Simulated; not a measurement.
SnO: do the settings matter for the field gradients?

Cell: a measured structure from the Crystallography Open Database (COD), taken as it stands.

```yaml
crystal:
  lattice:
    - [3.79860, 0.00000, 0.00000]
    - [0.00000, 3.79860, 0.00000]
    - [0.00000, 0.00000, 4.84080]
  atoms:
    - { symbol: Sn, position: [0.50000, 0.00000, 0.23690] }
    - { symbol: Sn, position: [0.00000, 0.50000, 0.76310] }
    - { symbol: O, position: [0.00000, 0.00000, 0.00000] }
    - { symbol: O, position: [0.50000, 0.50000, 0.00000] }
```

Atom numbers follow the list; atoms alike are taken as one site, whose name carries the number of the first.

Reference run. The numbers come from a DFT calculation (PBE, plane waves and PAW, scalar-relativistic, 420 eV cutoff, Γ-centred 12×12×10 k-points, Fermi–Dirac smearing 0.05 eV).

Task: The input is changed as follows: `basis.ecutwfc`: not typed → 51.4 Ry. What happens to V_zz (10²¹ V/m²) and η?

Result: 

| site | atom | V_zz reference | η reference | V_zz changed | η changed |
| --- | --- | --- | --- | --- | --- |
| Sn | 1 | -17.61 | 0.00 | -17.61 | 0.00 |
| O | 3 | 0.11 | 0.00 | 0.11 | 0.00 |

All printed values agree. SCF iterations: 7 and 7.

On the reference run: At this cell the principal stresses reach 5 GPa in size with PBE, which can matter for small gradients. The largest force is 0.5 eV/Å, so the atoms aren't at the calculated equilibrium and relaxing them would move these values. With no gap above 0.1 eV, as in a metal, the gradients can converge slowly in k. Without spin–orbit coupling (the program notes it for Sn) the gradients can shift by some per cent, and by up to a factor of two, as the program warns. Semilocal functionals make gaps too small and can close them, so the real compound need not be a metal.

Timing: of two timed runs behind this (inputs of 4 atoms), the shorter took 12 s of wall time and the longer 23 s, on one thread of Intel Xeon 6975P-C (Granite Rapids). Launch command: `dft run input.yaml --threads 1 --pin off --max-ram 3072MiB --backend cpu --events-out ev --progress --plain --runs-dir out`. The hosts were shared, so the times are rough. The program was a development build.
